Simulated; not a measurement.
**Calculated with an electronic-structure code: BaZnF4, vacancy hop by nudged elastic band**

The command:

```bash
dft run input.yaml --threads 4 --pin off --max-ram 8192MiB --backend cpu --events-out ev --progress --plain --runs-dir out
```

The input file (plane waves):

```yaml
crystal:
  lattice:
    - [8.322148, 0.0, 0.0]
    - [2.080537, -7.212187, 0.0]
    - [0.0, 0.0, -5.795549]
  atoms:
    - { symbol: Ba, position: [0.42488857, 0.2964403, 0.54560298] }
    - { symbol: Ba, position: [0.07463862, 0.70728105, 0.04500414] }
    - { symbol: Zn, position: [0.20829253, 0.17605936, 0.0011023] }
    - { symbol: Zn, position: [0.29041062, 0.8305486, 0.50137251] }
    - { symbol: F, position: [0.15068193, 0.3987874, 0.79974482] }
    - { symbol: F, position: [0.34579216, 0.60936898, 0.29666515] }
    - { symbol: F, position: [0.16604305, 0.34008436, 0.27158144] }
    - { symbol: F, position: [0.32733793, 0.66808365, 0.76663433] }
    - { symbol: F, position: [0.23459452, 0.05749617, 0.67668988] }
    - { symbol: F, position: [0.26303337, 0.94103174, 0.17980969] }
    - { symbol: F, position: [0.46196745, 0.15778406, 0.9886445] }
    - { symbol: F, position: [0.03943557, 0.84553045, 0.49044062] }
    - { symbol: Ba, position: [0.92539665, 0.2927742, 0.53642447] }
    - { symbol: Ba, position: [0.57174137, 0.70685722, 0.03636562] }
    - { symbol: Zn, position: [0.70801537, 0.17942055, 0.00466189] }
    - { symbol: Zn, position: [0.78910531, 0.82876476, 0.49973441] }
    - { symbol: F, position: [0.64972006, 0.40164939, 0.80467626] }
    - { symbol: F, position: [0.84368236, 0.60339495, 0.29607384] }
    - { symbol: F, position: [0.66604413, 0.33133329, 0.26707671] }
    - { symbol: F, position: [0.8338643, 0.66521204, 0.768559] }
    - { symbol: F, position: [0.73333746, 0.06211715, 0.67271323] }
    - { symbol: F, position: [0.76181772, 0.94278201, 0.17645615] }
    - { symbol: F, position: [0.53707542, 0.84606952, 0.49139618] }
kpoints:
  mp_grid: { grid: [2, 2, 3] }
magnetization:
  spin_polarized: false
scf:
  occupations: { method: cold, width: 0.15 }
hamiltonian:
  pseudopotentials: { kind: paw }
  xc: pbesol
basis:
  ecutwfc: 420
neb:
  images: 3
  relax_end_points: true
  climbing: true
  f_tol: 0.1
  max_iterations: 40
  order_check: false
  final_atoms:
    - { symbol: Ba, position: [0.42488857, 0.2964403, 0.54560298] }
    - { symbol: Ba, position: [0.07463862, 0.70728105, 0.04500414] }
    - { symbol: Zn, position: [0.20829253, 0.17605936, 0.0011023] }
    - { symbol: Zn, position: [0.29041062, 0.8305486, 0.50137251] }
    - { symbol: F, position: [0.15068193, 0.3987874, 0.79974482] }
    - { symbol: F, position: [0.34579216, 0.60936898, 0.29666515] }
    - { symbol: F, position: [0.16604305, 0.34008436, 0.27158144] }
    - { symbol: F, position: [0.32733793, 0.66808365, 0.76663433] }
    - { symbol: F, position: [-0.03483636, 0.15068393, 0.99371268] }
    - { symbol: F, position: [0.26303337, 0.94103174, 0.17980969] }
    - { symbol: F, position: [0.46196745, 0.15778406, 0.9886445] }
    - { symbol: F, position: [0.03943557, 0.84553045, 0.49044062] }
    - { symbol: Ba, position: [0.92539665, 0.2927742, 0.53642447] }
    - { symbol: Ba, position: [0.57174137, 0.70685722, 0.03636562] }
    - { symbol: Zn, position: [0.70801537, 0.17942055, 0.00466189] }
    - { symbol: Zn, position: [0.78910531, 0.82876476, 0.49973441] }
    - { symbol: F, position: [0.64972006, 0.40164939, 0.80467626] }
    - { symbol: F, position: [0.84368236, 0.60339495, 0.29607384] }
    - { symbol: F, position: [0.66604413, 0.33133329, 0.26707671] }
    - { symbol: F, position: [0.8338643, 0.66521204, 0.768559] }
    - { symbol: F, position: [0.73333746, 0.06211715, 0.67271323] }
    - { symbol: F, position: [0.76181772, 0.94278201, 0.17645615] }
    - { symbol: F, position: [0.53707542, 0.84606952, 0.49139618] }
```

Origin of the cell: a database entry, scaled a little.

The cell is 2×1×1 cells of BaZnF4 with one F taken out; atom 9 (F) hops into the empty site, 2.83 Å away before the end points are relaxed. All atoms were shaken by about 0.02 Å first.

Output (shortened):

```
Warning: neb: disabling space-group detection — the band's intermediate images generally break the endpoint symmetry, so no spatial operation reduces the k-mesh or symmetrises the density, ex […]
Pseudopotentials: kind: paw
Pseudopotential: Ba, paw, valence charge 10, recommended cutoff 420 eV (normal), Ba.paw
Pseudopotential: Zn, paw, valence charge 12, recommended cutoff 420 eV (normal), Zn.paw
Pseudopotential: F, paw, valence charge 7, recommended cutoff 420 eV (normal), F.paw
Functional definition: PBEsol
  exchange = pbesol_x
  correlation = pbesol_c
parallel-image band execution: 3 concurrent image workers
NEB image 0
Crystal: 23 atoms, lattice volume = 347.854 Å³
Basis set: ecut = 420 eV, 6783 PW (Γ), exchange–correlation on 120×108×80 points (8 copies of the dense FFT grid, shifted against one another)
Bands: 120, of which v1, the nominal top of the filled ones, is band 97 counted from 1 (96 counted from 0)
Symmetry: 1 space group operations
[… 10 lines left out …]
Initial density: superposition of atomic densities (neutral atoms: chi_scale 0, normalization atom), corrected by the library's trained network
Functional: x = pbesol(κ = 0.804, μ = 0.123457), c = pbesol(β = 0.046)
SCF iter   1: F=—  HF=-48607.754276 eV  Δρ=1.49e-2  dr2=5.98e-1
SCF iter   2: F=—  HF=-48607.811276 eV  S|Δr|=    0.00e0  Δρ=1.98e-2  dr2=8.09e-1  defer=141
SCF iter   3: F=—  HF=-48607.589512 eV  S|Δr|=    0.00e0  Δρ=4.82e-3  dr2=7.20e-2  defer=141
[… 7 lines left out …]
SCF iter  11: F=—  HF=-48607.570200 eV  S|Δr|=    0.00e0  Δρ=1.24e-5  dr2=4.74e-7  defer=141
SCF iter  12: F=—  HF=-48607.570200 eV  S|Δr|=    0.00e0  Δρ=7.21e-6  dr2=1.41e-7  defer=141
SCF iter  13: F=-48607.570200 eV  HF=-48607.570200 eV  S|Δr|=    0.00e0  Δρ=2.41e-6  dr2=2.28e-8
NEB iter   1: max|band force component| = 9.923e0 eV/Å  barrier→ = 2.9763 eV  barrier← = 3.2159 eV  Δτ_max = 0.1894 Å  (69 SCF iters)
NEB iter   2: max|band force component| = 4.726e0 eV/Å  barrier→ = 1.5091 eV  barrier← = 1.7487 eV  Δτ_max = 0.1463 Å  (36 SCF iters)
NEB iter   3: max|band force component| = 2.222e0 eV/Å  barrier→ = 0.8306 eV  barrier← = 1.0703 eV  Δτ_max = 0.0903 Å  (34 SCF iters)
NEB iter   4: max|band force component| = 9.127e-1 eV/Å  barrier→ = 0.5946 eV  barrier← = 0.8343 eV  Δτ_max = 0.0706 Å  (32 SCF iters)
NEB iter   5: max|band force component| = 4.884e-1 eV/Å  barrier→ = 0.5127 eV  barrier← = 0.7524 eV  CI = image 2  Δτ_max = 0.1671 Å  (31 SCF iters)
NEB iter   6: max|band force component| = 1.572e-1 eV/Å  barrier→ = 0.5190 eV  barrier← = 0.7587 eV  CI = image 2  Δτ_max = 0.0435 Å  (31 SCF iters)
NEB iter   7: max|band force component| = 1.107e-1 eV/Å  barrier→ = 0.5048 eV  barrier← = 0.7445 eV  CI = image 2  Δτ_max = 0.0547 Å  (26 SCF iters)
NEB iter   8: max|band force component| = 1.039e-1 eV/Å  barrier→ = 0.4955 eV  barrier← = 0.7352 eV  CI = image 2  Δτ_max = 0.0310 Å  (28 SCF iters)
NEB iter   9: max|band force component| = 6.279e-2 eV/Å  barrier→ = 0.4915 eV  barrier← = 0.7311 eV  CI = image 2  Δτ_max = 0.0252 Å  (26 SCF iters)
NEB iter  10: max|band force component| = 8.764e-2 eV/Å  barrier→ = 0.4899 eV  barrier← = 0.7296 eV  CI = image 2  Δτ_max = 0.0000 Å  (8 SCF iters)
--- NEB band (5 images, 10 band iterations, 321 SCF iterations, 191 more in tests of the images' electronic states and relaxations of end points) ---
  forward barrier  = 0.489935 eV
  backward barrier = 0.729575 eV
  lagrangian_above_aufbau_ev (what the smearing adds, to first order; not taken off the barriers): saddle image +0.006074 eV, end points -0.004240 and -0.010015 eV
  climbing image's point = of an order that was not read
  energies are F+E_penalty+E_count in eV, relative to image 0
  image     s (Å)  Δ vs image 0  max|band force component| (eV/Å)
      0    0.0000      0.000000                                 —
      1    0.7806      0.147667                          5.166e-2
  *   2    1.5601      0.489935                          3.919e-2
      3    2.5809      0.073661                          8.764e-2
      4    3.5746     -0.239640                                 —
```

The converged band:

```tsv
image	path over all atoms (Å)	ΔF (eV)	F x	y	z (Å)
0	0.00	0.000	1.96	-0.46	-3.85
1	0.78	0.148	1.44	-0.27	-4.20
2	1.56	0.490	0.88	-0.28	-4.56
3	2.58	0.074	0.26	-0.67	-5.18
4	3.57	-0.240	-0.02	-1.06	-5.64
```

Highest image (2), forces in eV/Å:

```xyz
23
Lattice="8.322 0.000 0.000 2.081 -7.212 0.000 0.000 0.000 -5.796" Properties=species:S:1:pos:R:3:forces:R:3 pbc="T T T" image=2
Ba    4.204   -2.259   -3.105    0.006    0.016    0.000
Ba    2.108   -5.042   -0.239   -0.010    0.005    0.013
Zn    2.121   -1.213   -0.034   -0.020    0.013    0.041
Zn    4.016   -6.119   -3.099   -0.017    0.012   -0.011
F     2.122   -2.787   -4.594   -0.002    0.002    0.003
F     4.252   -4.387   -1.744    0.000   -0.015    0.004
F     2.052   -2.486   -1.552   -0.001   -0.003   -0.003
F     4.200   -4.708   -4.497    0.004   -0.011   -0.006
F     0.884   -0.278   -4.562    0.014   -0.028   -0.019
F     3.989   -6.872   -1.206    0.003    0.004   -0.020
F     4.139   -0.943   -5.643    0.007   -0.005   -0.002
F     1.996   -5.651   -2.840   -0.005    0.011    0.000
Ba    8.296   -2.389   -3.176   -0.003    0.006   -0.015
Ba    6.196   -5.268   -0.277    0.011    0.016    0.008
Zn    6.129   -1.280    0.021   -0.011   -0.003    0.002
Zn    8.336   -6.028   -2.918    0.003   -0.017    0.004
F     6.234   -2.942   -4.719    0.004   -0.001   -0.002
F     8.190   -4.419   -1.657    0.002    0.006    0.005
F     6.268   -2.394   -1.574    0.001    0.001    0.001
F     8.258   -4.795   -4.493   -0.005    0.001    0.003
F     6.402   -0.550   -3.894    0.002    0.005   -0.003
F     8.583   -6.869   -0.951    0.012   -0.009   -0.004
F     6.337   -6.400   -2.800    0.004   -0.008    0.002
```

Barrier of this path: 0.49 eV forwards, 0.73 eV backwards, after 10 band iterations.

Caveats: no moments, though an odd count or open d shells may carry them; the k mesh is coarse if the cell is a metal; a small cell with a neutral vacancy and no spin, whose shape can make like sites unlike; the cell is held at a rescaled volume, and strain moves barriers; the hop was drawn among near neighbours and need not be the easiest path; few images and a loose tolerance, and neither the top nor the ends were tested for their order.

Time: 11 min on 4 threads of Arm Neoverse V1, on a shared host, peak memory 2 GiB, from the program's own first density.
